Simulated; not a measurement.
One crystal and one scan (frozen-phonon scan) at two levels, PBE (plane waves to 420 eV, PAW, scalar-relativistic) and r2SCAN (plane waves to 500 eV, PAW, scalar-relativistic), each from its own relaxed cell and on its own mesh.

The crystal is TaC (rock salt); a phonon pattern at L = (0.5, 0.0, 0.0) is frozen into a 4-atom cell, Q being the largest atomic displacement.

Spin-orbit coupling is left out, though Ta is heavy. TaC is run without spin polarisation. TaC was relaxed with its symmetry unable to fall. With partly filled bands, energies and forces of such displacements shift with the k mesh and the smearing. Both scans cover Q from -0.280 to 0.280 Å.

| quantity | run 1 | run 2 |
|---|---|---|
| Lattice constant a (Å) | 4.476 | 4.462 |
| Energy at Q = 0.280 Å (meV/cell) | 1285 | 1325 |
| Harmonic wavenumber from the curvature (finite differences) (cm⁻¹ (negative: imaginary)) | 611 | 621 |

Problem. Which run is which level?

Solution. Run 1 is PBE, run 2 is r2SCAN. PBE gives the higher value for: lattice constant a. PBE gives the lower value for: energy at Q = 0.280 Å; harmonic wavenumber from the curvature. Both give the same space group of the distorted cell: P-1 (No. 2), lowered from Fm-3m. Neither level is exact: the differences show how much the result hangs on the functional.

(A displaced cell: forces are minus the slopes of the energy, force constants its curvatures, and phonons follow from these.)
